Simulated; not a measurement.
Ce in space group Cmcm (No. 63; Ce on 4c) at seven volumes, plane-wave PAW PBEsol, shape and atoms relaxed at each. One row is withheld.

```tsv
V (Å³/atom)	P (GPa)
21.615	6.30
22.328	3.90
23.040	1.84
23.753	0.00
24.466	-1.53
25.178	-2.78
25.891	?
```

Task: Fit the shown pressures and predict the withheld one.

Result: P = (3/2)B₀(x^(7/2) − x^(5/2))[1 + (3/4)(B′ − 4)(x − 1)] with x = (V₀/V)^(2/3). Least squares on the six rows gives V₀ = 23.765 Å³/atom, B₀ = 54.7 GPa, B′ = 4.12. At V = 25.891, x = 0.9445 and P = -3.93 GPa. The run itself gave -3.85 GPa.

The workflow started from an entry of the Crystallography Open Database (COD), which files this formula under 3 space groups. It is not the phase usual at ambient conditions (space group No. 225). The cell was relaxed with PBEsol under the symmetry of its start; whether a distortion lowers the energy is not shown. The workflow began spin-polarised and lost its moments. The 4f shell is in the valence. No Hubbard U is applied. Scalar-relativistic: spin–orbit coupling is off unless named, which matters more the heavier the elements.

Potentials: the later of the program's two PAW sets.
